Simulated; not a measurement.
Mo2CO2:
```yaml
crystal:
  lattice:
    - [2.87697, 0.00000, 0.00000]
    - [-1.43849, 2.49153, 0.00000]
    - [0.00000, 0.00000, 37.00000]
  atoms:
    - { symbol: O, position: [0.00000, 0.00000, 0.43002] }
    - { symbol: Mo, position: [0.66667, 0.33333, 0.46289] }
    - { symbol: C, position: [0.00000, 0.00000, 0.50000] }
    - { symbol: Mo, position: [0.33333, 0.66667, 0.53711] }
    - { symbol: O, position: [0.00000, 0.00000, 0.56998] }
```
The layer is periodic in x and y and isolated along z.

Relaxed with PBE.

**Question.** Decompose the optical modes at Γ and say which are infrared and Raman allowed.

**Answer.** Point group -3m: 2A1g + 2A2u + 2Eg + 2Eu. Infrared: A2u, Eu. Raman: A1g, Eg.

**Question.** Assign frequencies (DFPT, PBE in a plane-wave PAW code).

**Answer.** Eg 130, A1g 238, Eg 430, Eu 433, Eu 581, A1g 655, A2u 673, A2u 746 cm⁻¹.

Space group P-3m1 (M2XT2 MXene (hcp sites)-type). The layer was typed in or built on a layer type; whether it exists free-standing was not checked. Symmetry was held in the PBE relaxation; whether a distortion lowers the energy is not shown. The run is not spin-polarised. No Hubbard U is applied. As this level gives no gap, phonon frequencies hold no LO–TO term and depend on the k-mesh and smearing (Fermi–Dirac, 0.1 eV here).

Potentials: the later of the program's two PAW sets.
